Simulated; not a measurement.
SrZnSb: settings compared

Launch command:

```bash
dft run input.yaml --threads 1 --pin off --max-ram 2560MiB --backend cpu --events-out ev --progress --plain --runs-dir out
```

Input:

```yaml
crystal:
  lattice:
    - [4.663191, 0.0, 0.0]
    - [0.0, 4.663191, 0.0]
    - [0.0, 0.0, 7.866508]
  atoms:
    - { symbol: Zn, position: [0.75, 0.25, 0.5] }
    - { symbol: Zn, position: [0.25, 0.75, 0.5] }
    - { symbol: Sr, position: [0.25, 0.25, 0.153] }
    - { symbol: Sr, position: [0.75, 0.75, 0.847] }
    - { symbol: Sb, position: [0.25, 0.25, 0.721] }
    - { symbol: Sb, position: [0.75, 0.75, 0.279] }
  symmetry: { tolerance: 0.0003 }
kpoints:
  mp_grid: { grid: [4, 4, 3], shift: [0, 0, 0] }
magnetization:
  spin_polarized: false
scf:
  occupations: { method: cold, width: 0.2783 }
hamiltonian:
  pseudopotentials: { kind: paw }
  xc: pbe
basis:
  ecutwfc: 420
output:
  forces: true
  stress: true
  eigenvalues: true
```

Origin of the cell: a known structure type with other elements, at an estimated volume, so it need not be a known compound.

Output of this run (shortened):

```
SCF iter   1: F=—  HF=-26698.412130 eV  Δρ=1.94e-3  dr2=1.84e-2
SCF iter   2: F=—  HF=-26698.412673 eV  S|Δr|=    0.00e0  Δρ=1.05e-3  dr2=1.19e-2
SCF iter   3: F=—  HF=-26698.412198 eV  S|Δr|=    0.00e0  Δρ=9.01e-4  dr2=3.17e-3
SCF iter   4: F=—  HF=-26698.411719 eV  S|Δr|=    0.00e0  Δρ=5.81e-4  dr2=4.20e-4
SCF iter   5: F=—  HF=-26698.411571 eV  S|Δr|=    0.00e0  Δρ=1.71e-4  dr2=7.00e-5
SCF iter   6: F=—  HF=-26698.411551 eV  S|Δr|=    0.00e0  Δρ=4.99e-5  dr2=1.40e-5
SCF iter   7: F=—  HF=-26698.411551 eV  S|Δr|=    0.00e0  Δρ=1.62e-5  dr2=7.15e-7
SCF iter   8: F=-26698.411551 eV  HF=-26698.411551 eV  S|Δr|=    0.00e0  Δρ=4.64e-6  dr2=6.85e-8
SCF 1 converged in 8 iterations: F = -26698.411551 eV  dr2 = 6.85e-8
SCF converged after 8 iterations
Stability not checked: this state was not tested for a lower state beside it, because cold or Methfessel-Paxton smearing, or corrected tetrahedra, fill the levels in a way that the test cannot read (fill_not_monotonic; […]
Free energy (F): -26698.411551 eV
Harris-Foulkes:  -26698.411551 eV  (|F-HF|=2.85e-8)
Internal energy: -26698.386219 eV  (E = F + TS)
E sigma→0 (E₀):  -26698.403107 eV
Entropy (-TS):   -0.025331 eV (-4.222 meV/atom)
Fermi energy:    9.169137 eV
--- Per-component energies (eV) ---
  E_band       = -493.945862
  E_kinetic    = 1165.545863
  E_local      = -8988.208335  (includes V_loc(G=0)·N_el)
  E_nonlocal   = 2353.363860
  E_hartree    = 3728.791542
  E_xc         = -897.471947
  E_vxc        = -619.908395  (∫ρ·V_xc dr)
  E_paw        = -18194.420017  (= ΣΔE_a)
  E_vpaw       = -1862.315252  (= ΣTr[D̂ρ^β])
  E_aug_tail   = -0.000721  (compensation charges beyond the density's cutoff)
  E_ewald      = -5865.986464
  E_smearing   = -0.025331  (= −TS)
  Σ components = -26698.411551   (vs F -26698.411551, Δ=0.00e0)
--- Forces (eV/Å), atoms counted from 1 ---
  atom   1  Zn     0.000000     0.000000    -0.000000
  atom   2  Zn     0.000000     0.000000     0.000000
  atom   3  Sr     0.000000     0.000000     0.634759
  atom   4  Sr     0.000000     0.000000    -0.634759
  atom   5  Sb     0.000000     0.000000    -0.056144
  atom   6  Sb     0.000000     0.000000     0.056144
  max |Σ_I F_I| component: 6.94e-18 eV/Å
--- Stress (GPa, compression-positive) ---
        0.829569       0.000000       0.000000
        0.000000       0.829569       0.000000
        0.000000       0.000000      -1.615981
  P = ⅓ Tr σ = 0.0144 GPa (0.144 kbar)
```

The same input was run again with these changes:

1. `basis.xc_grid` default → 2
2. `kpoints.mp_grid.grid` [4, 4, 3] → [5, 5, 4]; `scf.lower_state_search` default → light
3. `scf.occupations` misspelt as Occupations; `scf.max_iter` default → 75

```
 run            end  SCF iterations  P (GPa)  max force component (eV/Å)  gap on mesh (eV)  moment (μB)  ΔE(σ→0) (meV/atom)
base      converged               8     0.01                       0.635                 –            –                   0
   1      converged               8     0.01                       0.635                 –            –                0.00
   2      converged               9    -0.25                       0.568                 –            –                2.79
   3  input refused               0        –                           –                 –            –                   –
```

Energies are compared only where functional, datasets, charge and starting cell are the same.

Caveats of the base run: no spin-orbit coupling, though heavy elements are present; the k mesh is coarse if the cell is a metal; wide smearing.

The base run took 5.2 s on 1 thread of Arm Neoverse V2, on a shared host, peak memory 0.42 GiB, from the program's own first density.
